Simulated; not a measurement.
Monolayer BeS (h-BN-type, P-6m2 in the vacuum cell, 2 atoms) under equal strain ε along x and y, atoms relaxed, the unnamed program at the r²SCAN+D4 level (PAW). Strained cells keep size and symmetry, so buckling is not allowed; words on stability below refer to the unstrained layer.

| ε (%) | tension xx (N/m) | gap on the k-mesh (eV) |
|---|---|---|
| -4 | -5.62 | 5.01 |
| -2 | -2.54 | 5.04 |
| 0 | 0.00 | 5.06 |
| 2 | 2.07 | 5.06 |
| 4 | ? | ? |

### Question
Fit the shown tensions and predict the withheld one.

### Answer
A parabola gives σ = 0.01 + 115.4ε + (-631)ε² N/m, whose slope estimates C11 + C12. At ε = 0.04 that is 3.62 N/m. The run itself gave 3.75 N/m.

### Question
Do the same for the gap, with a straight line.

### Answer
E_g = 5.05 + (0.85)ε eV gives 5.08 eV. The run gave 5.06 eV.

A constructed layer: a layer type filled with these elements; whether it has been made was not checked. It is flat by the symmetry kept. The cell was relaxed with r²SCAN+D4 under the symmetry of its start; whether a distortion lowers the energy is not shown.

Potentials: the later of the program's two PAW sets.
